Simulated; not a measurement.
MgO (CsCl type, Pm-3m) at seven volumes, r²SCAN (plane waves, PAW), scaled uniformly. One row is withheld.

```csv
V (Å³/atom),P (GPa),gap on the k-mesh (eV)
8.231,18.07,4.47
8.502,?,?
8.774,5.12,3.79
9.045,0.00,3.49
9.316,-4.40,3.21
9.588,-8.18,2.95
9.859,-11.43,2.70
```

Q: Fit the shown pressures and predict the withheld one.

A: P = (3/2)B₀(x^(7/2) − x^(5/2))[1 + (3/4)(B′ − 4)(x − 1)] with x = (V₀/V)^(2/3). Least squares on the six rows gives V₀ = 9.045 Å³/atom, B₀ = 158 GPa, B′ = 4.08. At V = 8.502, x = 1.0421 and P = 11.10 GPa. The run itself gave 11.09 GPa.

Q: Do the same for the gap.

A: A parabola in y = ln(V/V₀) gives E_g = 3.49 + (-9.7)y + (7)y² eV; at y = -0.0619 that is 4.12 eV. The run gave 4.12 eV.

This is a known high-pressure phase of the composition, computed here at zero temperature and far below the pressures at which it is stable. The cell at P = 0 was relaxed with r²SCAN under the symmetry of its start. At this level the phase is mechanically unstable.

Potentials: the earlier of the program's two PAW sets. The files were generated under PBE; for other functionals the program regenerates the frozen cores, and for LDA and PBEsol the local potential too.
